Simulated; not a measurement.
MoSe₂:
Space group R3m, hexagonal axes (No. 160); a = 3.2826 Å, b = 3.2826 Å, c = 18.9909 Å, α = 90.00°, β = 90.00°, γ = 120.00°

```
atom  site  symmetry       x       y       z
----  ----  --------  ------  ------  ------
Mo      3a        3m  0.0000  0.0000  0.3332
Se      3a        3m  0.0000  0.0000  0.5786
Se      3a        3m  0.0000  0.0000  0.7546
```
(The calculation used a cell of 3 atoms; values per cell refer to that cell.)

Relaxed with PBE+D3(BJ).

Decompose the optical modes at the zone centre into irreducible representations, and say which are infrared and Raman allowed.

Point group 3m: Γ_opt = 2A1 + 2E. Infrared: A1, E. Raman: A1, E.

Assign frequencies (DFPT, PBE+D3(BJ) (plane waves, PAW); without the LO–TO term).

E 169, A1 245, E 283, A1 346 cm⁻¹.

The workflow started from a Materials Project entry (that database holds measured and hypothetical structures alike); the Crystallography Open Database copy checked does not list it. It is not the phase usual at ambient conditions (space group No. 194). Symmetry was held in the PBE+D3(BJ) relaxation; of distortions, only those at the zone centre were tested. The run is not spin-polarised.

Potentials: the later of the program's two PAW sets.
